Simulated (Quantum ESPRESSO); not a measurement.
```
CELL_PARAMETERS angstrom
      4.03273     0.00000     0.00000
      0.00000     4.03273     0.00000
      0.00000     0.00000     6.27662
ATOMIC_POSITIONS crystal
  K  0.00000 0.00000 0.00000
  La 0.50000 0.50000 0.50000
  F  0.50000 0.00000 0.71647
  F  0.50000 0.00000 0.28353
  F  0.00000 0.50000 0.71647
  F  0.00000 0.50000 0.28353
```
The cell was made here from a computed Materials Project entry: strained by +2 % along the unique axis and by -1 % across it, atoms relaxed (PBE without dispersion, pw.x of a modified build of Quantum ESPRESSO, symmetry kept). The parent is KLaF4 in P4/mmm; whether this form has been observed was not checked. Stability against distortions was not tested. The run has no spin polarisation.

A lattice sum over point charges, one formal value an element (K +1, La +3, F -1), with no Sternheimer factor, costs far less than a self-consistent run. Taken along the main axis of each site's self-consistent tensor, it gives:

| site | V along that axis, point charges (a.u.) |
|---|---|
| K (atom 1) | -0.005 |
| La (atom 2) | -0.006 |
| F (atoms 3, 4, 5, 6) | -0.046 |

Q: How do the values of a PBE PAW density (pw.x of Quantum ESPRESSO, JTH datasets) with the all-electron reconstruction of Petrilli and co-workers compare?

A: 
| site | Vzz, PAW (a.u.) | PAW over point charges |
|---|---|---|
| K | -0.223 | 47 |
| La | 0.411 | -71 |
| F | -0.232 | 5.1 |
Along that axis the sign differs on La.  Cores are frozen. Against all-electron runs on small test molecules, this scheme's |Vzz| missed by +10 % on K, −6 to +4 % (−29 % in KF) on F. La had no test against all-electron runs. Spin–orbit coupling is left out, a limit on La.
